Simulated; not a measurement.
Structures of ZrBi: which is lowest?

Plane-wave DFT with scalar-relativistic PAW potentials, cutoff 420 eV, Γ-centred meshes chosen by cell and gap, Gaussian smearing with energies taken to zero width. Every cell was relaxed (cell and atoms) in a run of its own, within the symmetry of its start. Functional: PBEsol.

Relaxed structures (starts from databases or built by putting these elements on another compound's sites):
A. Pm-3m, 2 atoms in the computed cell, a = 3.605 Å; sites (symmetry × multiplicity) Zr m-3m × 1, Bi m-3m × 1; start: built
B. P6_3/mmc, 4 atoms in the computed cell, a = 3.963 Å, c = 7.615 Å; sites (symmetry × multiplicity) Zr -6m2 × 2, Bi -3m. × 2; start: built

Question: Rank them by energy. Could pressure change the order?

Answer:
| structure | group | E − E(lowest) (meV/atom) | V (Å³/atom) | gap on mesh (eV) |
| --- | --- | --- | --- | --- |
| A | Pm-3m | 0.0 | 23.43 | 0.00 |
| B | P6_3/mmc | 158 | 25.89 | 0.00 |

A is lowest, 158 meV/atom under B. The lowest is also the densest of these, so pressure wouldn't bring one of the others in at first order. Other structures may lie lower than all of these, and vibrations aren't counted.

Spin-orbit coupling is left out, which matters for the bands of heavy elements. For Tl, Pb and Bi spin-orbit coupling shifts energies too.

Cost: of two timed runs behind this (PBEsol cell relaxation; inputs of 2 to 4 atoms), the shorter needed 52 s of wall time and the longer 2.1 min, on one thread of AMD EPYC 7R43 (Zen 3), where recorded. Launch command of the longer: `dft run input.yaml --threads 1 --pin off --max-ram 2560MiB --backend cpu --events-out ev --progress --plain --runs-dir out`. Some hosts were shared, and the program was a development build.
